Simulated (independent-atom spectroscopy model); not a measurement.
Simulated survey. Each area is atoms × Dirac-Hartree-Slater cross section × dipole angular factor (unpolarised light) × TPP-2M mean free path, with flat transmission and tabulated elemental binding energies, so there are no chemical shifts. The TPP-2M gap parameter is set to 0, which shortens the paths if the solid is an insulator. Listed are full shells bound by more than 14 eV, with kinetic energy above 150 eV and area above 1 % of the strongest (a doublet is listed only if both partners pass the cuts on binding and kinetic energy, and then whole if its stronger partner passes 1 %); Auger lines and the 2s levels of N, O and F are left out, and shallow levels are bands in real solids. Conditions: photon energy 1253.6 eV, 54.7° between source and analyser; density 6.58 g/cm³.

Question: Every element of the compound shows at least one peak. Which elements are present, and in what ratio?

| binding energy (eV) | relative intensity |
| --- | --- |
| 22.3 | 4.8 |
| 37.4 | 1.6 |
| 48.9 | 18.8 |
| 50.6 | 13.0 |
| 51.7 | 2.3 |
| 65.3 | 0.93 |
| 71.2 | 24.0 |
| 74.5 | 18.7 |
| 115.1 | 53.8 |
| 123.0 | 21.7 |
| 186.0 | 5.9 |
| 217.6 | 19.2 |
| 236.3 | 8.9 |
| 304.5 | 7.3 |
| 314.6 | 21.1 |
| 331.6 | 14.1 |
| 519.4 | 8.6 |
| 609.1 | 2.7 |
| 619.3 | 97.3 |
| 630.8 | 66.1 |
| 725.4 | 2.2 |
| 875.0 | 30.8 |
| 928.8 | 100.0 |
| 931.0 | 12.8 |
| 948.3 | 65.9 |
| 1072.0 | 6.6 |

In this model the signal per atom, relative to the largest, is 1.00 for the peak at 928.8, 0.973 for the peak at 619.3, 0.719 for the peak at 71.2.

Answer: Pr₃PtI₃. Assignments: 22.3 Pr 5p, 37.4 Pr 5s, 48.9 I 4d5/2, 50.6 I 4d3/2, 51.7 Pt 5p3/2, 65.3 Pt 5p1/2, 71.2 Pt 4f7/2, 74.5 Pt 4f5/2, 115.1 Pr 4d, 123.0 I 4p, 186.0 I 4s, 217.6 Pr 4p3/2, 236.3 Pr 4p1/2, 304.5 Pr 4s, 314.6 Pt 4d5/2, 331.6 Pt 4d3/2, 519.4 Pt 4p3/2, 609.1 Pt 4p1/2, 619.3 I 3d5/2, 630.8 I 3d3/2, 725.4 Pt 4s, 875.0 I 3p3/2, 928.8 Pr 3d5/2, 931.0 I 3p1/2, 948.3 Pr 3d3/2, 1072.0 I 3s. Intensity over signal per atom gives Pr 100.0/1.00 ≈ 100, I 97.3/0.973 ≈ 100, Pt 24.0/0.719 ≈ 33, in the ratio 3 : 3 : 1.
